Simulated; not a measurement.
Data:

BeS:
```yaml
crystal:
  lattice:
    - [3.43704, 0.00000, 0.00000]
    - [-1.71852, 2.97656, 0.00000]
    - [0.00000, 0.00000, 7.80495]
  atoms:
    - { symbol: Be, position: [0.50000, 0.00000, 0.00000] }
    - { symbol: Be, position: [0.00000, 0.50000, 0.33333] }
    - { symbol: Be, position: [0.50000, 0.50000, 0.66667] }
    - { symbol: S, position: [0.50000, 0.00000, 0.50000] }
    - { symbol: S, position: [0.00000, 0.50000, 0.83333] }
    - { symbol: S, position: [0.50000, 0.50000, 0.16667] }
```

This is the r²SCAN+D4-relaxed structure.

Question: All from r²SCAN+D4 in a plane-wave PAW code, unless another level is named. Predict the Bader charges.

Answer: Be +1.68, S -1.68 e.

Space group P6_422. The start of the workflow was typed in or built on a structure type; neither database checked (COD, Materials Project) lists it. COD files the formula under space group No. 216, so this cell is another polymorph or a model. Its standing as an ambient phase is unchecked. Symmetry was held in the r²SCAN+D4 relaxation; whether a distortion lowers the energy is not shown.

Potentials: the later of the program's two PAW sets.
